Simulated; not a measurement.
One crystal and one scan (energy against volume) at two levels, PBE (plane waves to 420 eV, PAW, scalar-relativistic) and PBEsol (plane waves to 420 eV, PAW, scalar-relativistic), each from its own relaxed cell and on its own mesh. The cell shown is that of PBE.

VSi$_{2}$ (space group P6_422)

```
VSi2
1.0
    4.56609     0.00000     0.00000
   -2.28304     3.95435     0.00000
    0.00000     0.00000     6.36618
V Si
3 6
Direct
  0.00000   0.50000   0.33333
  0.50000   0.00000   0.00000
  0.50000   0.50000   0.66667
  0.83716   0.67432   0.00000
  0.16284   0.83716   0.66667
  0.32568   0.16284   0.33333
  0.16284   0.32568   0.00000
  0.83716   0.16284   0.66667
  0.67432   0.83716   0.33333
```

This relaxed cell (volume V₀) is scaled evenly in all directions, its shape held. The atoms relax within the cell's symmetry.

The energy includes the smearing's −TS. VSi2 is run without spin polarisation. VSi2 was relaxed with its symmetry unable to fall. With the shape held, the modulus is that of even scaling; a crystal free to change shape is softer. Percentages come from the unrounded values. Both scans cover V/V₀ from 0.840 to 1.160.

```tsv
quantity	PBE	PBEsol	PBE − PBEsol
Lattice constant a (Å)	4.566	4.523	+0.043 (+0.9 %)
Lattice constant c (Å)	6.366	6.320	+0.046 (+0.7 %)
Relaxed volume (Å³/atom)	12.77	12.44	+0.33 (+2.7 %)
Pressure at the smallest volume (GPa)	44.3	47.5	-3.2 (-6.6 %)
Energy cost of the largest compression (meV/atom)	243	254	-11 (-4 %)
Energy cost of the largest expansion (meV/atom)	136	143	-7 (-5 %)
Bulk modulus at fixed cell shape B₀ (third-order Birch-Murnaghan fit) (GPa)	174.4	187.5	-13.1 (-7.0 %)
Pressure derivative B₀′ (fit)	4.3	4.3	0.0
Pressure for 5 % compression (fit) (GPa)	10.0	10.7	-0.7 (-7 %)
```

PBE gives the higher value for: lattice constant a; lattice constant c; relaxed volume. PBE gives the lower value for: pressure at the smallest volume; energy cost of the largest compression; energy cost of the largest expansion; bulk modulus at fixed cell shape B₀; pressure for 5 % compression. They agree on: pressure derivative B₀′ (within 1.5 %).

ΔE (meV/atom), each from the relaxed starting cell of its own level:

| V/V₀ | PBE | PBEsol |
|---|---|---|
| 0.840 | 243 | 254 |
| 0.880 | 126 | 132 |
| 0.920 | 52 | 54 |
| 0.960 | 12 | 13 |
| 1.000 | 0 | 0 |
| 1.040 | 10 | 11 |
| 1.080 | 39 | 41 |
| 1.120 | 82 | 86 |
| 1.160 | 136 | 143 |

(A scan under strain: stresses follow from slopes of the energy per volume, elastic moduli from its curvatures.)
